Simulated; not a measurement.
hypothetical Ir (diamond)

```
CELL_PARAMETERS angstrom
      0.00000     2.75308     2.75308
      2.75308     0.00000     2.75308
      2.75308     2.75308     0.00000
ATOMIC_POSITIONS crystal
  Ir 0.75000 0.75000 0.75000
  Ir 0.50000 0.50000 0.50000
```

This relaxed cell (volume V₀) is scaled evenly in all directions, its shape held. Symmetry pins the atoms to their sites.

These are PBEsol (plane waves to 420 eV, PAW, scalar-relativistic) values and carry that method's errors. k mesh 15×15×15 (Γ-centred), Fermi-Dirac smearing 0.05 eV. The energy includes the smearing's −TS. Compression counts positive. Ir is run without spin polarisation. Ir was placed on the diamond prototype; in this space group it isn't among the measured cells at hand, so it is a hypothetical phase, unless it forms under other conditions; the measured ambient cells at hand have space group No. 225. Ir was relaxed with its symmetry unable to fall. Spin-orbit coupling is left out, though Ir is heavy. ΔE is measured from the relaxed starting cell. The last digit holds for this mesh only.

```csv
V (Å³/atom),ΔE (meV/atom)
17.528,483.6
18.363,248.6
19.197,withheld
20.032,23.3
20.867,0.0
21.701,19.9
22.536,73.8
23.371,154.3
24.205,255.5
```

Task: Fit a third-order Birch-Murnaghan form (E₀, V₀, B₀, B₀′ free) to the given rows and predict ΔE at V = 19.197.

Result: Least squares on the 8 given rows: ΔE = E₀ + (9V₀B₀/16)·y²·[2 + (B₀′ − 4)y], y = (V₀/V)^(2/3) − 1, with V₀ = 20.868 Å³/atom, B₀ = 205.5 GPa (160.2 GPa = 1 eV/Å³; the term in eV is multiplied by 1000), B₀′ = 4.91, E₀ = 0.17 meV/atom; root-mean-square residual 0.17 meV/atom. At 19.197 the fit gives 101.3 meV/atom; the calculation gives 101.4 meV/atom, so the interpolation is off by -0.1 (-0.1 %). For the pressure the fit gives 21.1 GPa against the computed 21.1 GPa.

(A scan under strain: stresses follow from slopes of the energy per volume, elastic moduli from its curvatures.)
